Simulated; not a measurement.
**CoN, first-principles data**

CoN:
```cif
data_Co4N4
_chemical_formula_sum 'Co4 N4'
_space_group_name_H-M_alt 'F-43m'
_space_group_IT_number 216
_space_group_name_Hall 'F -4 2 3'
_cell_length_a 4.19759
_cell_length_b 4.19759
_cell_length_c 4.19759
_cell_angle_alpha 90.000
_cell_angle_beta 90.000
_cell_angle_gamma 90.000
loop_
_atom_site_label
_atom_site_type_symbol
_atom_site_symmetry_multiplicity
_atom_site_Wyckoff_symbol
_atom_site_fract_x
_atom_site_fract_y
_atom_site_fract_z
_atom_site_occupancy
Co1 Co 4 a 0.00000 0.00000 0.00000 1
N1 N 4 c 0.25000 0.25000 0.25000 1
```
(The calculation used a cell of 2 atoms; values per cell refer to that cell.)

Space group F-43m (No. 216), zinc blende; conventional cell a = b = c = 4.1976 Å, α = β = γ = 90.00°.

Method: PBEsol (plane waves, PAW). Geometry: relaxed at this level of theory. Other levels are named where they apply.

Cell and energy:

```yaml
volume_per_atom: 9.25 Å³
density: 6.55 g/cm³
Formation energy from the elements (no fitted shifts): -0.020 eV/atom
```

Electronic structure:

```yaml
electronic_character: metallic (no gap)
Density of states at the Fermi level: 0.72 states/eV per atom (mean over ±0.08 eV)
```

Mechanics:

```yaml
Bulk modulus (Birch–Murnaghan fit): 277 GPa
Pressure derivative B′: 4.4
Elastic constants (relaxed ions, GPa): C11 = 329, C12 = 251, C44 = 67.6
mechanical_stability: stable (all eigenvalues of C positive)
hill_bulk_and_shear_moduli: 277 and 54.1 GPa
Young's modulus: 152 GPa
Poisson's ratio: 0.41
debye_temperature_from_the_elastic_constants: 462 K
```

Phonons:

```yaml
highest_zone_centre_frequency: 19.18 THz
zone_centre_stability: no imaginary mode at Γ
```

The workflow started from a Materials Project entry (that database holds measured and hypothetical structures alike); the Crystallography Open Database copy checked does not list it. Its standing as an ambient phase is unchecked. The PBEsol relaxation kept the symmetry of its start. No spin polarisation was allowed. As this level gives no gap, shear constants depend on the k-mesh and smearing (Fermi–Dirac, 0.1 eV here). As this level gives no gap, phonon frequencies hold no LO–TO term and depend on the k-mesh and smearing (Fermi–Dirac, 0.1 eV here). The references are the lowest solids computed at this level, not always the standard phases (solids in place of the gases).

Potentials: the later of the program's two PAW sets.
